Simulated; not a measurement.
SiO₂ in space group C222_1 (No. 20; Si on 8c, O on 8c, O on 4b, O on 4a) under volume change, LDA (plane waves, PAW), shape and atoms relaxed at each volume.

| V (Å³/atom) | E − E(relaxed) (meV/atom) | P (GPa) | gap on the k-mesh (eV) |
|---|---|---|---|
| 13.302 | 6.9 | 1.91 | 5.69 |
| 13.741 | 2.8 | 1.12 | 5.65 |
| 14.179 | 0.6 | 0.49 | 5.60 |
| 14.618 | 0.0 | -0.01 | 5.55 |
| 15.056 | 0.6 | -0.44 | 5.51 |
| 15.495 | 2.1 | -0.77 | 5.44 |
| 15.934 | 4.6 | -1.11 | 5.37 |

Task: What does a third-order Birch–Murnaghan fit give for V₀, B₀ and B′?

Result: V₀ = 14.60 Å³/atom, B₀ = 15.7 GPa, B′ = 5.4.

Task: How does the gap respond to pressure, taking its mean slope in ln V over the whole table and B₀ from the fit?

Result: dE_g/d ln V ≈ -1.8 eV, so dE_g/dP = −(dE_g/d ln V)/B₀ ≈ 110 meV/GPa (for the gap sampled on this mesh).

The first step of the workflow began from a Materials Project structure, measured or hypothetical; the Crystallography Open Database files this formula in space group No. 20, but the cells were not matched. It is not the phase usual at ambient conditions (α-quartz, space group No. 152 or 154). Symmetry was held in the LDA relaxation; phonons on a q-mesh show weakly imaginary modes.

Potentials: the later of the program's two PAW sets.
